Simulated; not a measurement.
Ta2CF2:
```
CELL_PARAMETERS angstrom
      3.20698     0.00000     0.00000
     -1.60349     2.77733     0.00000
      0.00000     0.00000    36.00000
ATOMIC_POSITIONS crystal
  F  0.33333 0.66667 0.43087
  Ta 0.66667 0.33333 0.46978
  C  0.00000 0.00000 0.50000
  Ta 0.33333 0.66667 0.53022
  F  0.66667 0.33333 0.56913
```
Free-standing layer in the xy plane with vacuum along z and no interaction between images.

Relaxed with PBE. Special points in fractions of this cell's reciprocal vectors: Γ (0.000, 0.000, 0.000); M (0.500, 0.000, 0.000); K (0.333, 0.333, 0.000).

### Question
List the band energies nearest the Fermi level at these points for PBE in a plane-wave PAW code.

### Answer
In eV from the Fermi level; about four levels below and three above (degenerate sets whole), none deeper than 8.9 eV; points with the same levels are listed once.

| k | below | above |
|---|---|---|
| Γ | -5.10 -5.10 -1.72 -1.72 -0.48 | 0.59 1.38 1.38 |
| M | -6.16 -5.00 -4.92 -3.92 | 1.55 1.59 1.77 |
| K | -4.98 -1.13 -0.65 -0.65 | 2.09 2.13 2.13 |

Space group P-3m1 (M2XT2 MXene (fcc sites)-type). The layer was typed in or built on a layer type; whether it exists free-standing was not checked. The PBE relaxation kept the symmetry of its start; its stability against distortions is not shown here. No spin polarisation was allowed. Spin–orbit coupling is left out wherever it is not named.

Potentials: the later of the program's two PAW sets.
